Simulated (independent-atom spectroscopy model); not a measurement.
Na₃MgPCO₇: core-loss edges

Material: Na₃MgPCO₇, density 2.788 g/cm³ (from a DFT-relaxed cell). Simulated for a thin specimen: atoms × partial cross section (first Born approximation, Dirac-Hartree-Slater continuum), single scattering, no white lines or giant resonances. The tabulated P 2p energy lies about 5 eV above that of elemental phosphorus, near the values of phosphates. Listed are K, p, d and f edges from 35 to 3200 eV; where a pair is split by more than 0.35 of the window only the lower edge is given, and overlap of windows is ignored.

Input settings:

```yaml
task: "eels"
elements: ["Na", "Mg", "P", "C", "O"]
counts: [3, 1, 1, 1, 7]
density: 2.788   # g/cm^3
beam_energy: 300   # keV
collection_angle: 20   # mrad
window: 100   # eV
```

Conditions: 300 keV beam, collection semi-angle 20 mrad, window 100 eV.

```csv
edge (eV),assignment,relative intensity,cross section (b)
49,"Mg L2,3",100.0,170000
135,"P L2,3",34.2,58200
284,C K,3.1,5350
532,O K,6.6,1610
1071,Na K,0.64,361
1303,Mg K,0.14,230
2146,P K,0.039,65.8
```

Problem. How do the shares of the listed intensity compare with the atomic fractions?

Solution. Mg: 69.1 % of the intensity, 7.7 % of the atoms; P: 23.7 % of the intensity, 7.7 % of the atoms; O: 4.6 % of the intensity, 53.8 % of the atoms; C: 2.2 % of the intensity, 7.7 % of the atoms; Na: 0.4 % of the intensity, 23.1 % of the atoms. Partial cross sections fall steeply with edge energy.
